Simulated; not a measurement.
## Ga2O3 and its competing phases

These are results of DFT PBE, scalar-relativistic, plane waves, PAW, not measurements. All cells share a 420 eV cutoff and Γ-centred k meshes spaced at most about 0.3 Å⁻¹ (2π included). No spin polarisation.

Energies over the elements count from the elements' standard structures at the same level (O₂ as a molecule), with no fitted energy shifts.

These are static total energies at zero pressure. No dispersion correction is applied, so the spacing and binding between layers, chains or molecules are poorly described (P-3m1), and this can change margins and order among such cells.

The competitors are the elements and 2 reference phases of this chemical system (from databases or known types: Ga2O, Ga2O3), relaxed at the same level; other known phases may be missing.

The candidate was reached from: In3Ni2 type (P-3m1).

```yaml
crystal:
  lattice:
    - [3.02454, 0.00000, 0.00000]
    - [-1.51227, 2.61933, 0.00000]
    - [0.00000, 0.00000, 7.53237]
  atoms:
    - { symbol: Ga, position: [0.66667, 0.33333, 0.81203] }
    - { symbol: Ga, position: [0.33333, 0.66667, 0.18797] }
    - { symbol: O, position: [0.66667, 0.33333, 0.28608] }
    - { symbol: O, position: [0.33333, 0.66667, 0.71392] }
    - { symbol: O, position: [0.00000, 0.00000, 0.00000] }
```

Task: Is it stable, and against what?

Result: Not the lowest form: another structure of the same formula lies lower. Its formation energy is -1.672 eV/atom. The lowest competing phase at this composition is this:

```
phase    space group             source  share of atoms  ΔE_f (eV/atom)
Ga2O3  C2/m (No. 12)  Materials Project          1.0000          -1.823
```

The candidate lies 151 meV/atom above this phase. The candidate matches no cell in the subsets of the Crystallography Open Database and the Materials Project at hand. It is metastable at best. Shaken at random and relaxed again it fell by 72 meV/atom, so it probably isn't a firm minimum.
